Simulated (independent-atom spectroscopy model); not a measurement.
Calculated: specular X-ray reflectivity by Parratt recursion with Névot-Croce roughness and Henke factors; no beam divergence or background; θ is the grazing angle of incidence, not 2θ. Photon energy 8047.8 eV (λ = 1.5406 Å).

Q: A film of WS₂ lies on MgO (density 3.58 g/cm³, roughness 0.53 nm). What thickness, density and surface roughness give this curve?

(θ (°), log₁₀ R): (0.100, -0.02), (0.150, -0.03), (0.200, -0.05), (0.250, -0.07), (0.300, -0.19), (0.350, -0.45), (0.400, -0.95), (0.450, -1.70), (0.500, -1.92), (0.550, -1.81), (0.600, -1.91), (0.650, -2.21), (0.700, -2.67), (0.750, -2.97), (0.800, -2.83), (0.850, -2.75), (0.900, -2.83), (0.950, -3.08), (1.000, -3.48), (1.050, -3.76), (1.100, -3.61), (1.150, -3.49), (1.200, -3.52), (1.250, -3.71), (1.300, -4.07), (1.350, -4.42), (1.400, -4.34), (1.450, -4.17), (1.500, -4.14), (1.550, -4.27), (1.600, -4.56), (1.650, -4.96), (1.700, -5.05), (1.750, -4.85), (1.800, -4.75), (1.850, -4.82), (1.900, -5.04), (1.950, -5.42), (2.000, -5.72), (2.050, -5.56)

A: The curve was made with thickness 13.5 nm, density 6.42 g/cm³ and roughness 0.55 nm. In a fit the fringe spacing fixes the thickness, the fringe contrast, and the critical angle where the film's is the higher one, the density, and the decay at high angle the roughness. Three successive clear minima on this grid, from 1.35° to 2°, give λ/(2Δsin θ) ≈ 14 nm without a refraction correction.
